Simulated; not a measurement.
# TiPbO3 (cubic perovskite), scan of one atom of the cell

Relaxed TiPbO3 (cubic perovskite):

```
TiPbO3
1.0
    3.93551     0.00000     0.00000
    0.00000     3.93551     0.00000
    0.00000     0.00000     3.93551
Pb Ti O
1 1 3
Cartesian
  0.00000   0.00000   0.00000
  1.96776   1.96776   1.96776
  0.00000   1.96776   1.96776
  1.96776   1.96776   0.00000
  1.96776   0.00000   1.96776
```

Scan: atom 5 (O, nearest neighbour Ti at 1.968 Å; its periodic images, 3.9 Å or more away, move with it) is displaced along Cartesian x, direction (1.000, 0.000, 0.000) in Cartesian axes, by s. The other atoms stay.

Computed with r2SCAN (plane waves to 500 eV, PAW, scalar-relativistic). k mesh 7×7×7 (Γ-centred), Fermi-Dirac smearing 0.05 eV. The energy includes the smearing's −TS. Stress and pressure are positive under compression. F∥ is the force on the atom along that direction. Spin-orbit coupling is left out, though Pb is heavy. The PAW data are the program's earlier set. This is a high-temperature form of TiPbO3. TiPbO3 is run without spin polarisation. TiPbO3 was relaxed with its symmetry unable to fall. The zero of ΔE is the undisplaced structure.

```tsv
s (Å)	ΔE (meV/cell)	F∥ (eV/Å)	P (GPa)
-0.590	749	2.902	1.37
-0.472	454	2.128	0.58
-0.354	243	1.470	0.16
-0.236	103	0.909	0.01
-0.118	25	0.428	-0.01
0.000	0	0.000	0.00
0.118	25	-0.428	-0.01
0.236	103	-0.909	0.01
0.354	243	-1.470	0.16
0.472	454	-2.128	0.58
0.590	749	-2.902	1.37
```

Read from the data:

```
Item                                                                                                                                                  Value
--------------------------------------------------------  -------------------------------------------------------------------------------------------------
Energy at s = 0.590 Å                                                                                                                          749 meV/cell
Force along the line at s = -0.590 Å                                                                                                              2.90 eV/Å
Symmetry of the curve                                                                                                         even: the same for both signs
Shape of the curve                                                                           a single well with its minimum at or next to zero displacement
Force constant k = d²E/ds² at s = 0 (finite differences)                                                                                         3.55 eV/Å²
Harmonic estimate at the end of the scan                  ½ks² = 618 meV/cell against the computed 749 meV/cell, so the well is stiffer than harmonic there
```

(For displaced atoms, the force is minus the slope of the energy, and its curvature is a force constant, which sets phonon frequencies.)
